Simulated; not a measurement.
A plane-wave DFT run (scalar-relativistic PAW potentials unless the input names others): input and command.

```yaml
crystal:
  lattice:
    - [3.7877209524, 0.0, 0.0]
    - [0.0, 3.7877209524, 0.0]
    - [0.0, 0.0, 3.7877209524]
  atoms:
    - { symbol: Li, position: [0.5, 0.5, 0.5] }
    - { symbol: Ag, position: [0.0, 0.0, 0.0], spin: 0.44 }
    - { symbol: F, position: [0.0, 0.5, 0.5], spin: 0.22 }
    - { symbol: F, position: [0.5, 0.0, 0.5], spin: 0.22 }
    - { symbol: F, position: [0.5, 0.5, 0.0], spin: 0.22 }
basis:
  ecutwfc: 420
kpoints:
  mp_grid: { grid: [10, 9, 11] }
hamiltonian:
  xc: pbe
scf:
  occupations: { method: gaussian, width: 0.1 }
  max_iter: 80
output:
  forces: true
  eigenvalues: true
  stress: true
magnetization:
  spin_polarized: true
```

```bash
dft run input.yaml --threads 1 --pin off --max-ram 2560MiB --backend cpu --events-out ev --progress --plain --runs-dir out
```

Abridged log:
```
Warning: crystal.symmetry: narrowed to the stabiliser of the k-point mesh — unitary ops 48 → 8; excluded 40 operations that carry a point of the 10×9×11 mesh (shift [0, 0, 0]) off the mesh (the run samples exactly the mesh kpoints.mp_grid names, as under crystal.symmetry.detect: false, and its converged state has the mesh's symmetry, not the crystal's; ε∞, the Born charges and the force constants of a linear response (`dielectric:` by the response, `phonons.method: dfpt`) are averaged over those of the crystal's operations that the state keeps within a tolerance, where `mesh_tensors`, `unavera ...
Basis set: ecut = 420 eV, 1045 PW (Γ), exchange–correlation on 54×54×54 points (8 copies of the dense FFT grid, shifted against one another)
Bands: 28, of which v1, the nominal top of the filled ones, is band 22 counted from 1 (21 counted from 0)
Symmetry: 8 space group operations
k-points: 180 of 990
SCF iter   1: F=—  HF=-10227.837448 eV  |F-HF|=—  |Δ(HF+E_count)|=         —  Δρ=1.29e-1 (↑9.13e-2 ↓1.29e-1) dr2=2.55e1  dr2_m=2.11e-1  M=0.876 μB ∫|m|=0.917 μB  β_m=0.30  ethr=3.10e-3  ⟨swp⟩=5.5  Hψ=39025  notcnv=0
spin=Collinear: Kerker preconditioning applied to the charge; magnetization (m = ρ↑ − ρ↓) channel mixes plain (no charge-response kernel on spin).
SCF iter   2: F=—  HF=-10222.240891 eV  |F-HF|=—  |Δ(HF+E_count)|=    5.60e0  Δρ=7.27e-2 (↑4.19e-2 ↓7.27e-2) dr2=8.79e0  dr2_m=1.43e-1  M=0.993 μB ∫|m|=1.035 μB  β_m=0.30  ethr=3.10e-3  ⟨swp⟩=3.0  Hψ=23677  notcnv=0  defer=719
SCF iter   3: F=—  HF=-10219.944892 eV  |F-HF|=—  |Δ(HF+E_count)|=    2.30e0  Δρ=3.87e-2 (↑2.67e-2 ↓3.87e-2) dr2=9.93e-1  dr2_m=7.32e-2  M=0.998 μB ∫|m|=1.041 μB  β_m=0.30  ethr=3.10e-3  ⟨swp⟩=3.0  Hψ=22200  notcnv=0  defer=720
SCF iter   4: F=—  HF=-10220.210500 eV  |F-HF|=—  |Δ(HF+E_count)|=   2.66e-1  Δρ=3.67e-2 (↑1.60e-2 ↓3.67e-2) dr2=2.13e0  dr2_m=6.61e-2  M=1.000 μB ∫|m|=1.043 μB  β_m=0.30  ethr=2.31e-3  ⟨swp⟩=2.9  Hψ=22286  notcnv=0  defer=720
SCF iter   5: F=—  HF=-10219.872905 eV  |F-HF|=—  |Δ(HF+E_count)|=   3.38e-1  Δρ=1.95e-2 (↑6.82e-3 ↓1.95e-2) dr2=1.69e-1  dr2_m=5.67e-2  M=0.999 μB ∫|m|=1.049 μB  β_m=0.30  ethr=2.31e-3  ⟨swp⟩=3.0  Hψ=15849  notcnv=0  defer=720
SCF iter   6: F=—  HF=-10219.868965 eV  |F-HF|=—  |Δ(HF+E_count)|=   3.94e-3  Δρ=8.26e-3 (↑4.72e-3 ↓8.26e-3) dr2=2.05e-2  dr2_m=1.70e-2  M=1.000 μB ∫|m|=1.047 μB  β_m=0.30  ethr=3.94e-4  ⟨swp⟩=2.2  Hψ=15147  notcnv=0  defer=720
SCF iter   7: F=—  HF=-10219.878004 eV  |F-HF|=—  |Δ(HF+E_count)|=   9.04e-3  Δρ=1.01e-2 (↑2.51e-3 ↓1.01e-2) dr2=6.25e-2  dr2_m=1.67e-2  M=1.000 μB ∫|m|=1.047 μB  β_m=0.30  ethr=4.77e-5  ⟨swp⟩=2.1  Hψ=16942  notcnv=0  defer=720
Mixer restart at iter 7: flushing history
spin-set hold released at iteration 7 (site moments contracting): the magnetisation degrees of freedom join the quasi-Newton model from the next iteration; the mixer history was flushed
SCF iter   8: F=—  HF=-10219.872294 eV  |F-HF|=—  |Δ(HF+E_count)|=   5.71e-3  Δρ=3.23e-3 (↑2.32e-3 ↓3.23e-3) dr2=5.07e-3  dr2_m=2.85e-3  M=1.000 μB ∫|m|=1.046 μB  β_m=0.36  ethr=4.77e-5  ⟨swp⟩=2.1  Hψ=11850  notcnv=0  defer=720
SCF iter   9: F=—  HF=-10219.873160 eV  |F-HF|=—  |Δ(HF+E_count)|=   8.66e-4  Δρ=1.40e-3 (↑1.31e-3 ↓1.40e-3) dr2=1.21e-3  dr2_m=5.46e-4  M=1.000 μB ∫|m|=1.046 μB  β_m=0.56  ethr=1.18e-5  ⟨swp⟩=1.0  Hψ=10350  notcnv=0  defer=720
SCF iter  10: F=—  HF=-10219.873861 eV  |F-HF|=—  |Δ(HF+E_count)|=   7.00e-4  Δρ=5.07e-4 (↑2.25e-4 ↓5.07e-4) dr2=1.76e-4  dr2_m=3.96e-5  M=1.000 μB ∫|m|=1.047 μB  β_m=0.78  ethr=2.82e-6  ⟨swp⟩=2.1  Hψ=15784  notcnv=0  defer=720
SCF iter  11: F=—  HF=-10219.873900 eV  |F-HF|=—  |Δ(HF+E_count)|=   3.90e-5  Δρ=8.04e-4 (↑1.74e-4 ↓8.04e-4) dr2=4.12e-4  dr2_m=5.80e-5  M=1.000 μB ∫|m|=1.047 μB  β_m=0.57  ethr=4.09e-7  ⟨swp⟩=2.3  Hψ=15839  notcnv=0  defer=720
SCF iter  12: F=—  HF=-10219.873866 eV  |F-HF|=—  |Δ(HF+E_count)|=   3.37e-5  Δρ=1.34e-4 (↑7.24e-5 ↓1.34e-4) dr2=3.10e-5  dr2_m=1.20e-6  M=1.000 μB ∫|m|=1.047 μB  β_m=0.71  ethr=4.09e-7  ⟨swp⟩=2.4  Hψ=12898  notcnv=0  defer=720
SCF iter  13: F=—  HF=-10219.873906 eV  |F-HF|=—  |Δ(HF+E_count)|=   4.00e-5  Δρ=9.64e-5 (↑3.22e-5 ↓9.64e-5) dr2=9.54e-6  dr2_m=8.80e-7  M=1.000 μB ∫|m|=1.047 μB  β_m=0.86  ethr=7.22e-8  ⟨swp⟩=2.2  Hψ=14630  notcnv=0  defer=720
SCF iter  14: F=—  HF=-10219.873905 eV  |F-HF|=—  |Δ(HF+E_count)|=   9.03e-7  Δρ=2.79e-5 (↑8.18e-6 ↓2.79e-5) dr2=4.74e-7  dr2_m=7.83e-8  M=1.000 μB ∫|m|=1.047 μB  β_m=0.80  ethr=2.22e-8  ⟨swp⟩=2.0  Hψ=15556  notcnv=0  defer=720
SCF iter  15: F=—  HF=-10219.873905 eV  |F-HF|=—  |Δ(HF+E_count)|=   2.42e-8  Δρ=3.33e-5 (↑7.35e-6 ↓3.33e-5) dr2=6.64e-7  dr2_m=1.03e-7  M=1.000 μB ∫|m|=1.047 μB  β_m=0.80  ethr=1.10e-9  ⟨swp⟩=2.2  Hψ=14269  notcnv=0  defer=720
SCF iter  16: F=-10219.873905 eV  HF=-10219.873905 eV  |F-HF|=2.81e-9  |Δ(HF+E_count)|=   4.67e-8  Δρ=2.37e-6 (↑1.15e-6 ↓2.37e-6) dr2=2.39e-9  dr2_m=6.65e-10  M=1.000 μB ∫|m|=1.047 μB  ethr=2.33e-10  ⟨swp⟩=7.7  Hψ=40857  notcnv=0
SCF 1 converged in 16 iterations: F = -10219.873905 eV  dr2 = 2.39e-9
SCF converged after 16 iterations
Magnetization: 1.0000 μB (22.0000 up, 21.0000 down)
Absolute magnetization: 1.0473 μB (∫|ρ↑−ρ↓|, with the PAW one-centre terms)
Spin contamination: 0.0012 ħ² per cell (⟨S²⟩ above its minimum at these occupations)
Per-site moments (μB) at R_I (Å): [(-0.00178609, 0.78121744), (0.39725347, 1.10480830), (0.19519075, 0.78121744), (0.19525385, 0.78121744), (0.19518206, 0.78121744)]
Free energy (F): -10219.873905 eV
Harris-Foulkes:  -10219.873905 eV  (|F-HF|=2.81e-9)
Internal energy: -10219.841787 eV  (E = F + TS)
E sigma→0 (E₀):  -10219.857846 eV
Entropy (-TS):   -0.032118 eV (-6.424 meV/atom)
Fermi energy:    5.016107 eV
--- Forces (eV/Å), atoms counted from 1 ---
  atom   1  Li     0.00000000     0.00000000     0.00000000
  atom   2  Ag     0.00000000     0.00000000     0.00000000
  atom   3  F      0.00000000     0.00000000     0.00000000
  atom   4  F      0.00000000     0.00000000     0.00000000
  atom   5  F      0.00000000     0.00000000     0.00000000
--- Stress (GPa, compression-positive) ---
        0.043916       0.000000       0.000000
        0.000000       0.048809       0.000000
        0.000000       0.000000       0.047147
  P = ⅓ Tr σ = 0.0466 GPa (0.466 kbar)
```

One setting here is unusual or wrong in general: a mesh that breaks the symmetry (kpoints.mp_grid.grid: [10, 10, 10] → [10, 9, 11]). For this cell it did little harm to the result: the run converged in 16 SCF iterations with an energy at zero smearing 0.06 meV/atom above the reference's, pressure 0.05 GPa, largest force 0.000 eV/Å, no gap on the mesh. The program drops the symmetry operations that the mesh breaks, which leaves more k-points to solve, 180 here. A reference run on usual settings, whose relaxation ended at this geometry, converged, and the end of its own relaxation has pressure 0.04 GPa, largest force 0.000 eV/Å, no gap on the mesh.

It took 51 s on 1 thread of Arm Neoverse V1 (shared host), peak memory 0.6 GiB.